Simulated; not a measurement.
TiSi:
Space group Pnma (No. 62); a = 6.454 Å, b = 3.621 Å, c = 4.964 Å, α = 90.00°, β = 90.00°, γ = 90.00°

```csv
atom,site,symmetry,x,y,z
Ti,4c,.m.,0.1760,0.2500,0.1293
Si,4c,.m.,0.0442,0.2500,0.6465
```

Relaxed with PBEsol.

### Question
Decompose the optical modes at the zone centre into irreducible representations, and say which are infrared and Raman allowed.

### Answer
Point group mmm: Γ_opt = 4Ag + 2Au + 2B1g + 3B1u + 4B2g + B2u + 2B3g + 3B3u. Infrared: B1u, B2u, B3u. Raman: Ag, B1g, B2g, B3g.

### Question
Assign frequencies (DFPT, the unnamed program at the PBEsol level (PAW)).

### Answer
B3u 170, Ag 187, B1g 201, B2g 214, Au 250, B3g 251, Ag 255, B1u 261, B2g 274, Au 302, B1u 337, B2g 342, B3u 347, Ag 355, B1u 380, B2u 381, B3u 402, Ag 417, B2g 419, B3g 441, B1g 463 cm⁻¹.

Subscripts of B labels follow the axes of the standard setting.

The workflow started from a Materials Project entry (that database holds measured and hypothetical structures alike); the Crystallography Open Database copy checked does not list it. COD files the formula under space group No. 25, so this cell is another polymorph or a model. Whether it is the stable phase at ambient conditions was not checked. The cell was relaxed with PBEsol under the symmetry of its start; of distortions, only those at the zone centre were tested. No spin polarisation was allowed. As this level gives no gap, phonon frequencies hold no LO–TO term and depend on the k-mesh and smearing (Fermi–Dirac, 0.1 eV here).

Potentials: the earlier of the program's two PAW sets. The files were generated under PBE; for other functionals the program regenerates the frozen cores, and for LDA and PBEsol the local potential too.
